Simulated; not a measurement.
# Notes on CsBr

```
Cs Br
1.0
     0.00000    3.60470    3.60470
     3.60470    0.00000    3.60470
     3.60470    3.60470    0.00000
Cs Br
1 1
Direct
  0.00000 0.00000 0.00000
  0.50000 0.50000 0.50000
```

Level: r2SCAN, no spin polarisation; 500 eV; 6×6×6 Γ-centred mesh; fermi-dirac occupations (width 0.1 eV); the program, fixed geometry.

Problem. Is the cell too large or too small?

Solution. The pressure is 0.6 GPa (compression positive), so with the atoms held at these fractions the cell would first expand.

Problem. What is the formation energy?

Solution. -2.02 eV an atom against the elements' usual phases (free molecules for gases, crystals otherwise, with no correction for O₂ or N₂), so it is bound against them; other compounds may still compete. Relaxing would lower it.

Problem. Give the Bader charges.

Solution. Bader charges in e: Cs +0.84, Br -0.84. In the mean Cs gives up most and Br takes most.

Problem. What is the band gap?

Solution. The gap is 5.02 eV, direct at the points sampled.

Problem. Describe some of the short contacts.

Solution. Cs–Br at 3.60 Å: least valence density 0.07 e/Å³ and ELF 0.05 there, a closed-shell (ionic or weak) contact. These are pseudo-fields; inside the PAW spheres they differ from the all-electron ones.

Problem. Are the atoms at rest?

Solution. The forces vanish by the symmetry of the sites.

Origin: a known structure type with other elements, at an estimated volume, so it need not be a known compound.

The run behind this (2 atoms in its input) took 11 s of wall time on one thread (processor not recorded). The program was a development build.
